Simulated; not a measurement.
PrHSe:
```
PrHSe
1.0
    4.01802     0.00000     0.00000
   -2.00901     3.47971     0.00000
    0.00000     0.00000     7.98194
Pr H Se
2 2 2
Direct
  0.33333   0.66667   0.25000
  0.66667   0.33333   0.75000
  0.33333   0.66667   0.75000
  0.66667   0.33333   0.25000
  0.00000   0.00000   0.00000
  0.00000   0.00000   0.50000
```
The run started spin-polarised and ended ferromagnetic.

Relaxed with r²SCAN. Special points in fractions of this cell's reciprocal vectors: Γ (0.000, 0.000, 0.000); M (0.500, 0.000, 0.000); K (0.333, 0.333, 0.000); A (0.000, 0.000, 0.500); L (0.500, 0.000, 0.500); H (0.333, 0.333, 0.500).

### Question
List the band energies nearest the valence-band maximum at these points for DFT-r²SCAN with PAW potentials.

### Answer
In eV from the valence-band maximum; about four levels below and three above (degenerate sets whole), none deeper than 8.9 eV; points with the same levels are listed once.

```
k                                  below                above
---  -----------------------------------  -------------------
Γ ↑               -0.57 -0.40 -0.39 0.00  0.64 0.64 1.06 1.06
M ↑              -0.58 -0.56 -0.49 -0.42       0.63 0.73 0.78
K ↑              -0.55 -0.55 -0.54 -0.54       0.68 0.68 0.77
A ↑              -0.40 -0.40 -0.35 -0.35  0.76 0.76 0.76 0.76
L ↑              -0.52 -0.52 -0.52 -0.52  0.74 0.74 0.77 0.77
H ↑              -0.58 -0.58 -0.53 -0.53  0.68 0.68 0.82 0.82
Γ ↓              -1.58 -1.58 -1.46 -0.98       1.51 2.19 2.19
M ↓              -2.49 -1.92 -1.51 -1.39       1.82 1.95 2.25
K ↓              -3.01 -2.45 -1.79 -1.79  1.95 2.20 2.27 2.27
A ↓  -1.69 -1.69 -1.69 -1.69 -1.05 -1.05  2.23 2.23 2.23 2.23
L ↓              -2.05 -2.05 -1.77 -1.77  2.00 2.00 2.26 2.26
H ↓              -2.78 -2.78 -1.37 -1.37  2.10 2.10 2.26 2.26
```

Space group P6_3/mmc. The first step of the workflow began from a Materials Project structure, measured or hypothetical; the Crystallography Open Database copy checked does not list it. Whether it is the stable phase at ambient conditions was not checked. Symmetry was held in the r²SCAN relaxation; whether a distortion lowers the energy is not shown. Magnetic state: ferromagnetic, chosen from 5 collinear starts compared on coarse meshes (ties went to the first, and starts can fall back to one state), not a proven ground state. Caveat: open 4f shells can settle in a state that is not the lowest. Other orbital occupations within this spin state were not tried. No Hubbard U is applied. Spin–orbit coupling is left out wherever it is not named.

Potentials: the later of the program's two PAW sets.
